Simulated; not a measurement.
Two states of MnS

```
Mn S
1.0
     5.32075    2.66037    2.66037
     2.66037    5.32075    2.66037
     2.66037    2.66037    5.32075
Mn S
2 2
Direct
  0.00000 0.00000 0.00000
  0.50000 0.50000 0.50000
  0.25000 0.25000 0.25000
  0.75000 0.75000 0.75000
```

Single point with PBE, with U_eff = 1.86 eV on Mn d (all-electron-ortho-atomic projectors). Cutoff 420 eV, PAW datasets, 6×6×6 Γ-centred k mesh, fermi-dirac filling (width 0.0202 eV).

State A: Mn1 up, Mn2 up (collinear spin). State B: Mn1 up, Mn2 down (collinear spin).

Q: Which state is lower, and how do they differ?

A: State B is lower by 40.8 meV an atom at zero smearing.

```tsv
state	free energy (meV/atom)	largest moment in a small sphere (μB)	net moment (μB/cell)	gap on mesh (eV)	pressure (GPa)	largest force (eV/Å)
A	40.8	4.49	10.00	0.31	-2.3	0.00
B	0.0	4.38	0.00	1.89	-4.1	0.00
```

Origin: a known structure type with other elements, at an estimated volume, so it need not be a known compound.

Of two timed runs behind this (inputs of 4 atoms), the shorter took 49 s of wall time and the longer 59 s, on one thread (processor not recorded). The program was a development build.
